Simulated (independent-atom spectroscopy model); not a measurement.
## YMgCo₂Ni₂: ion backscattering

Material: YMgCo₂Ni₂, density 6.865 g/cm³ (from a DFT-relaxed cell). Calculated for a thin film: kinematic factor at the mean atomic weight, Rutherford cross section in the laboratory frame with L'Ecuyer screening, area = atoms × cross section. Energy loss, isotope splitting and nuclear resonances are left out, resolution is ideal, and atoms about as light as the ion give no peak.

Conditions: 1.5 MeV ⁴He ions, scattering angle 165°.

```
energy (keV)  assignment  relative intensity  kinematic factor  cross section (b/sr)
         780          Mg                 8.8            0.5202                 0.325
        1147          Ni               100.0            0.7645                  1.84
        1148          Co                93.0            0.7653                  1.71
        1256           Y                97.2            0.8377                  3.58
```

**Question.** How do the shares of the listed intensity compare with the atomic fractions?

**Answer.** Ni: 33.4 % of the intensity, 33.3 % of the atoms; Y: 32.5 % of the intensity, 16.7 % of the atoms; Co: 31.1 % of the intensity, 33.3 % of the atoms; Mg: 2.9 % of the intensity, 16.7 % of the atoms. The Rutherford cross section grows roughly as Z².
